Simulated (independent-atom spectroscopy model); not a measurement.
Simulated ion backscattering from a thin film (Rutherford cross sections with L'Ecuyer screening, mean atomic weights, no energy loss or resonances); ideal resolution, and atoms about as light as the ion give no peak. Conditions: 3 MeV ⁷Li ions, scattering angle 120°.

Q: Every element of the compound shows at least one peak. Which elements are present, and in what ratio?

```
energy (keV)  relative intensity
         279                 1.2
        2391               100.0
```

In this model the signal per atom, relative to the largest, is 0.00780 for the peak at 279, 1.00 for the peak at 2391.

A: Nb₂B₃. Assignments: 279 B, 2391 Nb. Intensity over signal per atom gives B 1.2/0.00780 ≈ 150, Nb 100.0/1.00 ≈ 100, in the ratio 3 : 2.
